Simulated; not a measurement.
# Settings compared: Tl2AgHgF4

Launch command:

```bash
dft run input.yaml --threads 1 --pin off --max-ram 2560MiB --backend cpu --events-out ev --progress --plain --runs-dir out
```

Input:

```yaml
crystal:
  lattice:
    - [-3.581191, 3.581191, 3.05235]
    - [3.581191, -3.581191, 3.05235]
    - [3.581191, 3.581191, -3.05235]
  atoms:
    - { symbol: Tl, position: [0.5, 0.0, 0.5] }
    - { symbol: Tl, position: [0.0, 0.5, 0.5] }
    - { symbol: Hg, position: [0.5, 0.5, 0.0] }
    - { symbol: Ag, position: [0.0, 0.0, 0.0] }
    - { symbol: F, position: [0.42321, 0.42321, 0.36514] }
    - { symbol: F, position: [0.57679, 0.94193, 0.0] }
    - { symbol: F, position: [0.05807, 0.05807, 0.63486] }
    - { symbol: F, position: [0.94193, 0.57679, 0.0] }
  symmetry: { tolerance: 0.0003 }
kpoints:
  mp_grid: { grid: [4, 4, 4], shift: [0, 0, 0] }
magnetization:
  spin_polarized: false
scf:
  occupations: { method: gaussian, width: 0.1161 }
hamiltonian:
  pseudopotentials: { kind: paw }
  xc: pbe
basis:
  ecutwfc: 420
output:
  forces: true
  stress: true
  eigenvalues: true
relax:
  max_steps: 40
  cell: {}
```

Origin of the cell: a known structure type with other elements, at an estimated volume, so it need not be a known compound.

Output of this run (shortened):

```
Pseudopotentials: kind: paw
Pseudopotential: Tl, paw, valence charge 13, recommended cutoff 420 eV (normal), Tl.paw
Pseudopotential: Hg, paw, valence charge 20, recommended cutoff 420 eV (normal), Hg.paw
Pseudopotential: Ag, paw, valence charge 19, recommended cutoff 420 eV (normal), Ag.paw
Pseudopotential: F, paw, valence charge 7, recommended cutoff 420 eV (normal), F.paw
Functional definition: PBE
  exchange = pbe_x(kappa = kappa, mu = beta*pi^2/3)
  correlation = pbe_c(beta = beta)
Crystal: 8 atoms, lattice volume = 156.585 Å³
Basis set: ecut = 420 eV, 3039 PW (Γ), exchange–correlation on 80×80×80 points (8 copies of the dense FFT grid, shifted against one another)
Bands: 56, of which v1, the nominal top of the filled ones, is band 47 counted from 1 (46 counted from 0)
Symmetry: 8 space group operations
[… 10 lines left out …]
Initial density: superposition of atomic densities (neutral atoms: chi_scale 0, normalization atom), corrected by the library's trained network
Functional: x = pbe(κ = 0.804, μ = 0.219515), c = pbe(β = 0.066725)
SCF iter   1: F=—  HF=-47524.066378 eV  Δρ=2.61e-3  dr2=2.57e-2  defer=3
SCF iter   2: F=—  HF=-47524.061048 eV  Δρ=1.19e-3  dr2=2.36e-3  defer=4
SCF iter   3: F=—  HF=-47524.060638 eV  Δρ=6.25e-4  dr2=7.69e-4  defer=4
SCF iter   4: F=—  HF=-47524.060479 eV  Δρ=4.46e-4  dr2=3.42e-4  defer=4
SCF iter   5: F=—  HF=-47524.060428 eV  Δρ=2.49e-4  dr2=1.07e-4  defer=4
SCF iter   6: F=—  HF=-47524.060425 eV  Δρ=9.57e-5  dr2=1.42e-5  defer=4
SCF iter   7: F=—  HF=-47524.060416 eV  Δρ=1.32e-5  dr2=2.45e-7  defer=4
SCF iter   8: F=-47524.060416 eV  HF=-47524.060416 eV  Δρ=2.97e-6  dr2=1.03e-8
relax step   1: F+E_penalty+E_count = -47524.060416 eV  Δ(F+E_penalty+E_count) = +0.000e0 eV  max|allowed force component| = 1.850e-1 eV/Å  Δτ_max = 0.0000 Å  P = +0.858 GPa  Ω = 156.585 Å³ […]
relax step   2: F+E_penalty+E_count = -47524.307957 eV  Δ(F+E_penalty+E_count) = -2.475e-1 eV  max|allowed force component| = 3.475e-2 eV/Å  Δτ_max = 0.0451 Å  P = -0.172 GPa  Ω = 155.185 Å³ […]
relax step   3: F+E_penalty+E_count = -47524.406597 eV  Δ(F+E_penalty+E_count) = -9.864e-2 eV  max|allowed force component| = 4.479e-2 eV/Å  Δτ_max = 0.0413 Å  P = +0.506 GPa  Ω = 148.428 Å³ […]
relax step   4: F+E_penalty+E_count = -47524.406327 eV  Δ(F+E_penalty+E_count) = +2.699e-4 eV  max|allowed force component| = 2.191e-2 eV/Å  Δτ_max = 0.0287 Å  P = -0.465 GPa  Ω = 151.351 Å³ […]
relax step   5: F+E_penalty+E_count = -47524.411124 eV  Δ(F+E_penalty+E_count) = -4.797e-3 eV  max|allowed force component| = 9.013e-3 eV/Å  Δτ_max = 0.0034 Å  P = -0.052 GPa  Ω = 150.168 Å³ […]
[… 5 lines left out …]
relax step  11: F+E_penalty+E_count = -47524.477701 eV  Δ(F+E_penalty+E_count) = -5.599e-3 eV  max|allowed force component| = 1.191e-3 eV/Å  Δτ_max = 0.0000 Å  P = +0.079 GPa  Ω = 150.787 Å³  stress off target by 2.58e-1 GPa […]
relax step  12: F+E_penalty+E_count = -47524.478162 eV  Δ(F+E_penalty+E_count) = -4.606e-4 eV  max|allowed force component| = 1.069e-3 eV/Å  Δτ_max = 0.0055 Å  P = +0.009 GPa  Ω = 150.943 Å³ […]
relax step  13: F+E_penalty+E_count = -47524.478345 eV  Δ(F+E_penalty+E_count) = -1.831e-4 eV  max|allowed force component| = 1.028e-3 eV/Å  Δτ_max = 0.0000 Å  P = +0.011 GPa  Ω = 150.943 Å³  stress off target by 5.97e-2 GPa […]
relax step  14: F+E_penalty+E_count = -47524.478349 eV  Δ(F+E_penalty+E_count) = -3.348e-6 eV  max|allowed force component| = 2.900e-4 eV/Å  Δτ_max = 0.0028 Å  P = -0.001 GPa  Ω = 150.980 Å³ […]
relax step  15: F+E_penalty+E_count = -47524.478424 eV  Δ(F+E_penalty+E_count) = -7.505e-5 eV  max|allowed force component| = 2.675e-4 eV/Å  Δτ_max = 0.0000 Å  P = -0.000 GPa  Ω = 150.980 Å³  stress off target by 7.00e-3 GPa […]
SCF 15 converged in 6 iterations: F = -47524.478424 eV  dr2 = 1.75e-11
basis re-selected at this cell: Δ(F+E_penalty+E_count) = -7.505e-5 eV, ΔP = +0.000 GPa vs the last step (what re-selecting the basis moved, of the pressure what is left beyond the Pulay corre […]
SCF converged after 6 iterations
Free energy (F): -47524.478424 eV
Harris-Foulkes:  -47524.478424 eV  (|F-HF|=0.00e0)
Internal energy: -47524.459853 eV  (E = F + TS)
E sigma→0 (E₀):  -47524.469138 eV
Entropy (-TS):   -0.018571 eV (-2.321 meV/atom)
Fermi energy:    7.717468 eV
--- Per-component energies (eV) ---
  E_band       = -949.357065
  E_kinetic    = 2615.583474
  E_local      = -10045.876573  (includes V_loc(G=0)·N_el)
  E_nonlocal   = 1088.275200
  E_hartree    = 4119.318864
  E_xc         = -1182.084167
  E_vxc        = -1184.321254  (∫ρ·V_xc dr)
  E_paw        = -34976.163652  (= ΣΔE_a)
  E_vpaw       = -1661.664795  (= ΣTr[D̂ρ^β])
  E_aug_tail   = 0.009341  (compensation charges beyond the density's cutoff)
  E_ewald      = -9143.522341
  E_smearing   = -0.018571  (= −TS)
  Σ components = -47524.478424   (vs F -47524.478424, Δ=0.00e0)
--- Forces (eV/Å), atoms counted from 1 ---
  atom   1  Tl     0.000000     0.000000     0.000000
  atom   2  Tl    -0.000000    -0.000000     0.000000
  atom   3  Hg     0.000000     0.000000     0.000000
  atom   4  Ag    -0.000000    -0.000000     0.000000
  atom   5  F     -0.000218    -0.000218     0.000267
  atom   6  F     -0.000218     0.000218    -0.000267
  atom   7  F      0.000218     0.000218     0.000267
  atom   8  F      0.000218    -0.000218    -0.000267
  max |Σ_I F_I| component: 1.63e-17 eV/Å
--- Stress (GPa, compression-positive) ---
       -0.004048       0.000000       0.000000
        0.000000      -0.004048      -0.000000
        0.000000      -0.000000       0.007000
  P = ⅓ Tr σ = -0.0004 GPa (-0.004 kbar)
--- Relaxed structure (11 steps of the walk, 11 accepted, 4 SCFs on fresh bases) ---
  F+E_penalty+E_count = -47524.478424 eV   max|allowed force component| = 2.675e-4 eV/Å   (the final SCF, on the basis selected at the relaxed cell)
  cell:  # Å, volume = 150.9805 Å³
    - [-3.281138, 3.281138, 3.506000]
    - [3.281138, -3.281138, 3.506000]
    - [3.281138, 3.281138, -3.506000]
  atoms:
    - { symbol: Tl, position: [0.5, -3.800e-19, 0.5] }
    - { symbol: Tl, position: [-2.211e-19, 0.5, 0.5] }
    - { symbol: Hg, position: [0.5, 0.5, -5.146e-19] }
    - { symbol: Ag, position: [-2.211e-19, -3.800e-19, -5.146e-19] }
    - { symbol: F, position: [0.419480, 0.419480, 0.367766] }
    - { symbol: F, position: [0.580520, 0.948286, 0.0] }
    - { symbol: F, position: [0.051714, 0.051714, 0.632234] }
    - { symbol: F, position: [0.948286, 0.580520, 0.0] }
```

The same input was run again with these changes:

1. `scf.initial_density.chi_scale` default → 0.1
2. `scf.algorithm` default → density_mixing; `basis.ecutrho_ratio` default → 8
3. `scf.occupations.method` gaussian → methfessel_paxton; `scf.occupations.width` 0.1161 → 0.01
4. `basis.ecutwfc` 420 → "250 eV"

```csv
run,end,SCF iterations,volume (Å³/atom),max force component (eV/Å),moment (μB),ΔE(σ→0) (meV/atom)
base,converged,106,18.87,0.000,–,0
1,converged,108,18.87,0.000,–,0.00
2,converged,106,18.87,0.000,–,0.00
3,converged,135,18.86,0.001,–,0.41
4,relaxation steps ran out,343,–,–,–,–
```

Energies are compared only where functional, datasets, charge and starting cell are the same.

Caveats of the base run: no moments, though an odd count or open d shells may carry them; no spin-orbit coupling, though heavy elements are present; the k mesh is coarse if the cell is a metal; the relaxation held the start's symmetry, so the end may be a saddle point.

The base run ran for 3.1 min on 1 thread of Arm Neoverse V1, with other jobs on the host, peak memory 0.44 GiB, from the program's own first density.
